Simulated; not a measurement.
**A decomposition energy, worked out: MnFePt2**

Computed with DFT PBE, scalar-relativistic, plane waves, PAW. All cells share a 420 eV cutoff and Γ-centred k meshes spaced at most about 0.3 Å⁻¹ (about 0.25 or finer for metals, 2π included). Spin is collinear.

The zero of energy is the elements' standard structures at the same level; no fitted shifts are applied.

These are static total energies at zero pressure. Spin–orbit coupling, which can matter for Pt, is left out. The magnetic state reached may not be the lowest.

A trial structure of MnFePt2 (reached from: random cell; relaxed: space group P3m1 (No. 156), a = 2.677 Å, c = 9.434 Å) has a formation energy of 0.186 eV/atom. At its composition the lowest mixture among the elements and 12 reference phases computed alike (others may be missing) consists of these:

```json
{"phase": "FePt (P4/mmm)", "source": "COD", "ΔE_f (eV/atom)": "-0.229"}
{"phase": "MnPt (P4/mmm)", "source": "Materials Project", "ΔE_f (eV/atom)": "-0.314"}
```

Task: Write the balanced decomposition and find its energy per atom, per formula unit and per mole of formula units.

Result: Balancing Mn, Fe and Pt gives MnFePt2 → FePt + MnPt. The left side holds 4 atoms, and the products take 2/4 (FePt) and 2/4 (MnPt) of them. The mixture therefore lies at 2/4 × (-0.229) + 2/4 × (-0.314) = -0.272 eV/atom. The reaction energy is -0.272 − (0.186) = -0.458 eV/atom. Times 4 atoms that is -1.832 eV per MnFePt2, and times 96.485 it is -177 kJ per mole of MnFePt2. Decomposition is downhill, so the trial structure is unstable against this mixture.
